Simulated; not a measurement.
BaF₂:
```xyz
6
Lattice="4.3108 0.0000 0.0000 -2.1554 3.7333 0.0000 0.0000 0.0000 5.7899" Properties=species:S:1:pos:R:3 pbc="T T T"
Ba     0.0000     2.4888     1.4475
Ba     2.1554     1.2444     4.3424
F      0.0000     0.0000     2.8949
F      0.0000     0.0000     0.0000
F      2.1554     1.2444     1.4475
F      0.0000     2.4888     4.3424
```

Relaxed with LDA. Special points in fractions of this cell's reciprocal vectors: Γ (0.000, 0.000, 0.000); M (0.500, 0.000, 0.000); K (0.333, 0.333, 0.000); A (0.000, 0.000, 0.500); L (0.500, 0.000, 0.500); H (0.333, 0.333, 0.500).

### Question
List the band energies nearest the valence-band maximum at these points for DFT-LDA with PAW potentials.

### Answer
In eV from the valence-band maximum; about four levels below and three above (degenerate sets whole), none deeper than 8.9 eV; points with the same levels are listed once.

```json
[
 {"k": "Γ", "below": "-1.22 -1.22 -0.30 -0.30 0.00", "above": "6.58 6.74 6.74"},
 {"k": "M", "below": "-1.02 -0.89 -0.61 -0.16", "above": "7.15 7.30 7.43"},
 {"k": "K", "below": "-0.86 -0.86 -0.80 -0.80 -0.20", "above": "5.89 7.98 7.98"},
 {"k": "A", "below": "-0.60 -0.60 -0.60 -0.60", "above": "8.35 8.35 8.35 8.35"},
 {"k": "L", "below": "-0.77 -0.77 -0.69 -0.69", "above": "7.76 7.76 8.53 8.53"},
 {"k": "H", "below": "-0.75 -0.75 -0.70 -0.70", "above": "7.84 7.84 8.38 8.38"}
]
```

Space group P6_3/mmc. The first step of the workflow began from a Materials Project structure, measured or hypothetical; the Crystallography Open Database copy checked does not list it. It is not the phase usual at ambient conditions (space group No. 225). The cell was relaxed with LDA under the symmetry of its start; whether a distortion lowers the energy is not shown. Spin–orbit coupling is left out wherever it is not named.

Potentials: the later of the program's two PAW sets.
